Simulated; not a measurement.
An input:

Input:
```yaml
crystal:
  lattice:
    - [1.63899, -4.98367, 0.0]
    - [1.63899, 4.98367, 0.0]
    - [0.0, 0.0, 4.11352]
  atoms:
    - { symbol: Ta, position: [0.639, 0.361, 0.25] }
    - { symbol: Mo, position: [0.918, 0.082, 0.25] }
    - { symbol: Ta, position: [0.361, 0.639, 0.75] }
    - { symbol: Mo, position: [0.082, 0.918, 0.75] }
kpoints:
  mp_grid: { grid: [11, 11, 8] }
basis: { xc_grid: 2 }
hamiltonian:
  xc: pbe
  pseudopotentials: { kind: paw }
scf:
  occupations: { method: gaussian, width: 0.1 }
relax:
  f_tol: 0.02
  max_steps: 150
  cell: {}
output: { eigenvalues: true }
```

Task: How many symmetry operations and irreducible k-points will the run report?

Result: 8 operations, 180 of 968 k-points.

Task: With a cutoff of 420 eV, how many plane waves at Γ?

Result: 1309.

It took about 5 core-minutes (a rough figure) on shared server cores.

Space group Cmcm. The start of the workflow was typed in or built on a structure type; neither database checked (COD, Materials Project) lists it. Its standing as an ambient phase is unchecked. The cell was relaxed with PBE under the symmetry of its start; whether a distortion lowers the energy is not shown. The run is not spin-polarised. Its formation energy is positive at this level, so the cell may be metastable or incomplete. Spin–orbit coupling is left out wherever it is not named.

Potentials: the later of the program's two PAW sets.

The program is a plane-wave DFT code.
